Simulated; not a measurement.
SnTeO3 in space group R3c (No. 161; Sn on 6a, Te on 6a, O on 18b) under volume change, PBE (plane waves, PAW), shape and atoms relaxed at each volume.

| V (Å³/atom) | E − E(relaxed) (meV/atom) | P (GPa) | gap on the k-mesh (eV) |
|---|---|---|---|
| 15.934 | 10.8 | 2.59 | 2.26 |
| 16.460 | 4.3 | 1.45 | 2.32 |
| 16.985 | 1.0 | 0.61 | 2.38 |
| 17.510 | 0.0 | 0.01 | 2.44 |
| 18.036 | 0.8 | -0.45 | 2.51 |
| 18.561 | 2.7 | -0.72 | 2.58 |
| 19.086 | 5.3 | -0.90 | 2.65 |

**Question.** What does a third-order Birch–Murnaghan fit give for V₀, B₀ and B′?

**Answer.** V₀ = 17.51 Å³/atom, B₀ = 17.2 GPa, B′ = 10.7.

**Question.** How does the gap respond to pressure near equilibrium?

**Answer.** dE_g/d ln V ≈ 2.2 eV, so dE_g/dP = −(dE_g/d ln V)/B₀ ≈ -130 meV/GPa (for the gap sampled on this mesh).

The start of the workflow was typed in or built on a structure type; neither database checked (COD, Materials Project) lists it. Its standing as an ambient phase is unchecked. The PBE relaxation kept the symmetry of its start; its stability against distortions is not shown here. The volume moved by 33 % from the start of the relaxation. Spin–orbit coupling is left out wherever it is not named.

Potentials: the later of the program's two PAW sets.
